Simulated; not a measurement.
In r²SCAN in a plane-wave PAW code, BaCd2P2 in the trigonal phase (P-3m1; Ba on 1a, Cd on 2d, P on 2d) relaxes to a = 4.423 Å, c = 7.600 Å. Its formation energy from the elements is -756 meV/atom, with no fitted shifts.

The Kohn–Sham gap is 1.12 eV (indirect). The valence maximum lies at Γ and the conduction minimum at A. The screened hybrid HSE06 puts the gap at 1.49 eV. Gap from r²SCAN with spin–orbit coupling: 1.10 eV. Electrons at the band edge weigh 0.12, 0.12, 2.8 mₑ (principal values).

An equation-of-state fit gives a bulk modulus of 56.0 GPa. Bader charges are Ba +1.36, Cd +0.56, P -1.24 e.

The first step of the workflow began from a Materials Project structure, measured or hypothetical; the Crystallography Open Database copy checked does not list it. Whether it is the stable phase at ambient conditions was not checked. Symmetry was held in the r²SCAN relaxation; its stability against distortions is not shown here. The references are the lowest solids computed at this level, not always the standard phases. Scalar-relativistic: spin–orbit coupling is off unless named, which matters more the heavier the elements.

Potentials: the later of the program's two PAW sets.
